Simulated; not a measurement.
Consider the following.

CaSn2O2:
```xyz
5
Lattice="3.7316 0.0000 0.0000 0.0000 3.7316 0.0000 0.0000 0.0000 7.9080" Properties=species:S:1:pos:R:3 pbc="T T T"
Sn     0.0000     1.8658     1.2079
Sn     1.8658     0.0000     6.7002
O      1.8658     1.8658     0.0000
O      0.0000     0.0000     0.0000
Ca     0.0000     0.0000     3.9540
```

This is the PBE+D3(BJ)-relaxed structure.

All from PBE+D3(BJ) in a plane-wave PAW code, unless another level is named. Estimate the electronic character.

metallic (no gap).

Next, the formation energy from the elements (no fitted shifts)?

-88 kJ/mol of atoms.

Next, the density of states at the Fermi level?

1.1 states/eV per atom (mean over ±0.08 eV).

Next, the gap with spin–orbit coupling?

none (metallic).

Space group P-4m2. The cell is a constructed one: a structure type filled with these elements; neither database checked (COD, Materials Project) lists it. Whether it is the stable phase at ambient conditions was not checked. The cell was relaxed with PBE+D3(BJ) under the symmetry of its start. At this level the phase is mechanically unstable. The references are the lowest solids computed at this level, not always the standard phases (solids in place of the gases). Scalar-relativistic: spin–orbit coupling is off unless named, which matters more the heavier the elements.

Potentials: the later of the program's two PAW sets.
